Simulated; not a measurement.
CuNi$_{3}$N:
```
CuNi3N
1.0
    3.70091     0.00000     0.00000
    0.00000     3.70091     0.00000
    0.00000     0.00000     3.70091
Cu Ni N
1 3 1
Direct
  0.00000   0.00000   0.00000
  0.00000   0.50000   0.50000
  0.50000   0.00000   0.50000
  0.50000   0.50000   0.00000
  0.50000   0.50000   0.50000
```
The run started spin-polarised and ended ferromagnetic.

Relaxed with r²SCAN. Special points in fractions of this cell's reciprocal vectors: Γ (0.000, 0.000, 0.000); X (0.000, 0.500, 0.000); M (0.500, 0.500, 0.000); R (0.500, 0.500, 0.500).

Question: List the band energies nearest the Fermi level at these points for DFT-r²SCAN with PAW potentials.

Answer: In eV from the Fermi level; about four levels below and three above (degenerate sets whole), none deeper than 8.9 eV; points with the same levels are listed once.

```
k                            below                above
---  -----------------------------  -------------------
Γ ↑        -0.63 -0.63 -0.63 -0.61  2.02 5.14 5.14 5.14
X ↑        -1.08 -0.85 -0.85 -0.63  2.34 3.19 6.57 6.57
M ↑        -0.85 -0.28 -0.28 -0.08       0.46 4.88 4.88
R ↑  -0.75 -0.75 -0.75 -0.69 -0.69       1.40 1.40 1.40
Γ ↓        -0.37 -0.37 -0.37 -0.11  2.26 5.20 5.20 5.20
X ↓        -0.48 -0.37 -0.24 -0.24  2.56 3.40 6.70 6.70
M ↓        -1.20 -1.12 -0.83 -0.69       0.27 0.27 0.50
R ↓  -0.49 -0.49 -0.33 -0.33 -0.33       1.80 1.80 1.80
```

Space group Pm-3m (anti-perovskite). The workflow started from a Materials Project entry (that database holds measured and hypothetical structures alike); the Crystallography Open Database copy checked does not list it. Its standing as an ambient phase is unchecked. The cell was relaxed with r²SCAN under the symmetry of its start; whether a distortion lowers the energy is not shown. Magnetic state: ferromagnetic, the only order run, not a proven ground state. Other orbital occupations within this spin state were not tried. No Hubbard U is applied. For itinerant 3d metals, meta-GGAs of the SCAN family and hybrids are commonly reported to give too large moments.

Potentials: the later of the program's two PAW sets.
